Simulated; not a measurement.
A comparison from first-principles data. A cold calorimeter or bolometer resolves small energies when its absorber holds little heat, and in an insulator that falls as (T/Θ)³.

The reference row is sapphire. A cube of 5 mm edge at 1 K; all rows have a gap at this level.

Methods, by column: Debye temperature: PBE, elastic tensor, Hill average; volume per atom, density: PBE, relaxed cell.

Runs started from generated or typed cells of the structure named: GaN; Si; AlAs; ZnTe. Spin–orbit coupling is left out unless named.

| crystal | Debye temperature (K) | V (Å³/atom) | density (g/cm³) |
|---|---|---|---|
| GaN (zinc blende) | 605 | 11.76 | 5.91 |
| Si (diamond type) | 630 | 20.46 | 2.28 |
| AlAs (zinc blende) | 384 | 23.50 | 3.60 |
| sapphire (α-Al2O3), reference | 983 | 8.76 | 3.87 |
| ZnTe (zinc blende) | 219 | 29.49 | 5.43 |
| Li2O (anti-fluorite) | 943 | 8.25 | 2.00 |

The figures follow from the printed values by these rules: C per volume = 1944 J/(K·mol)(T/Θ)³/(0.6022 V) = 3228 (T/Θ)³/V; thermodynamic noise = √(k_B T² C_total); relative noise = noise/noise_ref.

Q: Compute C, noise and relative noise for Li2O, showing the steps.

A: 
1. C = 3228 × (1/943)³/8.25 = 4.666e-7 J/K per cm³
2. noise: 1 × √(1.3806×10⁻²³ × 4.666e-7 × 0.125)/1.602×10⁻¹⁹ = 5600 eV
3. relative noise: 5600/5107 = 1.10

Q: Which order results for relative noise (lowest first)?

A: The same steps for every row:

```csv
crystal,C (J/K per cm³),noise (eV),noise (relative)
GaN (zinc blende),1.240e-6,9131,1.79
Si (diamond type),6.310e-7,6514,1.28
AlAs (zinc blende),2.426e-6,12770,2.5
"sapphire (α-Al2O3), reference",3.879e-7,5107,1.00
ZnTe (zinc blende),1.042e-5,26470,5.2
Li2O (anti-fluorite),4.666e-7,5600,1.10
```

Ranking by relative noise, lowest first: sapphire (1.00 ± 0.092) ≈ Li2O (1.10 ± 0.10), Si (1.28 ± 0.12), GaN (1.79 ± 0.16), AlAs (2.5 ± 0.23), ZnTe (5.2 ± 0.48). The ± follows from allowances picked for this note (Debye temperature 6 %, volume per atom 4 %), carried to first order and added in quadrature, each row's own inputs moving alone; ≈ joins neighbours closer than their two ± added in quadrature. On this figure 0 of 5 candidates do clearly better than the reference.

Q: How does Debye temperature vary with density across these crystals?

A: The usual expectation is that Debye temperature falls with density (dense absorbers stop radiation well, but heavy atoms slow sound and lower Θ). These rows show that weakly (rank correlation −0.43 over 6 rows); without sapphire it is −0.70.

Θ comes from averaged elastic constants. Free carriers, two-level defects, nuclear spins and metal films add heat capacity that the Debye law lacks. Where several phases of a formula are at hand, those over 0.1 eV/atom above the lowest were not drawn (by r²SCAN where it compared them, else by the largest value; a layered or molecular lowest phase counts only with a dispersion term); other phases could lie lower still. Each row is the phase named, which need not be the stable one under ambient conditions. The rows are a sample and no shortlist: familiar crystals first, some related and some not, whatever their agreement with measurement; tables with many equal figures were not kept. Limits of the draw: gap over 1 eV but for Si, Ge and GaAs, no magnets; for moduli and speeds, an anisotropy index under 2.5, no layered crystals; no unfamiliar magnets, and cubic perovskites only if shown or known to be stable. As a rule kept out of such tables: 4f compounds, open-shell compounds run without a Hubbard term, cells found unstable in the tests at hand, cells close to a higher symmetry, and runs set to a pressure or over 12 % in volume from the crystal's fullest run.
